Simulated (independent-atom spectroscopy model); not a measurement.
Model calculation of the refractive index n = 1 − δ + i β from Henke atomic scattering factors, independent atoms; the tables cover 30 eV to 30 keV.

The intended calculation: DyGaPd, density 9.653 g/cm³, photon energy 4510.8 eV.

Question: This was typed. What does the program do?

```yaml
formula: DyGaPd
density: 9.653   # g/cm3
photon_energy: 12   # eV
```

Answer: It refuses the input: photon energy outside the tables. The typed 12 eV is below 30 eV. The sound input gives δ = 7.949e-05 and β = 1.232e-05.
